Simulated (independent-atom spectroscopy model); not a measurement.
## Ion backscattering of CsAuBr₃

Material: CsAuBr₃, density 5.56 g/cm³ (from a cell in the Crystallography Open Database). Simulated ion backscattering from a thin film (Rutherford cross sections with L'Ecuyer screening, mean atomic weights, no energy loss or resonances); ideal resolution, and atoms about as light as the ion give no peak.

Conditions: 2 MeV ⁴He ions, scattering angle 170°.

```tsv
energy (keV)	assignment	relative intensity	kinematic factor	cross section (b/sr)
1639	Br	59.3	0.8195	1.59
1775	Cs	48.7	0.8873	3.93
1845	Au	100.0	0.9225	8.07
```
